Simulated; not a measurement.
The cell whose phonons are given is a generated cell of Ru: the first start was made by placing the elements on the sites of a structure type, and the end was not matched to a known phase here, so it may be hypothetical. Known forms of Ru include space group No. 194.

Phonons of a relaxed structure of Ru by density-functional perturbation theory (low response-accuracy setting, no LO–TO term) at Γ and zone-boundary points with q components 0 or ½ of the primitive reciprocal vectors. Calculation: PBEsol (plane waves to 420 eV, PAW, scalar-relativistic). Γ-centred k-mesh 16×16×16, Fermi–Dirac smearing 0.05 eV. The values are rounded to 5 cm⁻¹; in metals and narrow-gap cells they move by 10 % and more with mesh and smearing.

```xyz
3
Lattice="1.3438 0.7758 6.4062 -1.3438 0.7758 6.4062 0.0000 -1.5517 6.4062" Properties=species:S:1:pos:R:3 pbc="T T T"
Ru     0.0000     0.0000     0.0000
Ru     0.0000     0.0000     4.2410
Ru     0.0000     0.0000    14.9776
```

Space group R-3m (No. 166), AFLOW prototype A_hR3_166_ac (C19, as in Sm).

Q: Is this structure dynamically stable at those wavevectors?

A: No instability shows at these points (nothing beyond 15i cm⁻¹, the threshold used here). Other wavevectors were not sampled, so this does not prove stability.

Q: Give the phonon wavenumbers.

A: 
```csv
q,wavenumbers (cm⁻¹; i marks imaginary)
Γ,"0 (×3), 135 (×2), 190 (×2), 195, 270"
"L (½, 0, 0)","130 (×2), 170, 175, 185, 205, 215, 260 (×2)"
"F (½, ½, 0)","135 (×2), 140, 165, 185, 200, 220, 250, 255"
"T (½, ½, ½)","95 (×4), 170, 175, 200 (×2), 250"
```

No spin polarisation in the result.
